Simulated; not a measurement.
Input:

TiZnO₃:
```cif
data_O6Ti2Zn2
_chemical_formula_sum 'Ti2 Zn2 O6'
_space_group_name_H-M_alt 'P 1'
_space_group_IT_number 1
_cell_length_a 5.45603
_cell_length_b 5.45603
_cell_length_c 5.45603
_cell_angle_alpha 55.260
_cell_angle_beta 55.260
_cell_angle_gamma 55.260
loop_
_space_group_symop_operation_xyz
  'x, y, z'
loop_
_atom_site_label
_atom_site_type_symbol
_atom_site_fract_x
_atom_site_fract_y
_atom_site_fract_z
_atom_site_occupancy
Ti1 Ti 0.85402 0.85402 0.85402 1
Ti2 Ti 0.14598 0.14598 0.14598 1
Zn1 Zn 0.63935 0.63935 0.63935 1
Zn2 Zn 0.36065 0.36065 0.36065 1
O1 O 0.22552 0.56246 0.94949 1
O2 O 0.77448 0.43754 0.05051 1
O3 O 0.56246 0.94949 0.22552 1
O4 O 0.43754 0.05051 0.77448 1
O5 O 0.94949 0.22552 0.56246 1
O6 O 0.05051 0.77448 0.43754 1
```

This is the PBEsol-relaxed structure.

Problem. All from PBEsol (plane waves, PAW), unless another level is named. Predict the electronic dielectric constant ε∞ (DFPT).

Solution. 6.28 (xx = yy), 5.15 (zz).

Problem. And the Bader charges?

Solution. Ti +2.20, Zn +1.33, O -1.18 e.

Problem. Predict the Born charges (a third of the trace).

Solution. Ti +5.05, Zn +2.64, O -2.57 e.

Space group R-3. The first step of the workflow began from a Materials Project structure, measured or hypothetical; the Crystallography Open Database copy checked does not list it. Whether it is the stable phase at ambient conditions was not checked. Symmetry was held in the PBEsol relaxation; whether a distortion lowers the energy is not shown. The run is not spin-polarised.

Potentials: the later of the program's two PAW sets.
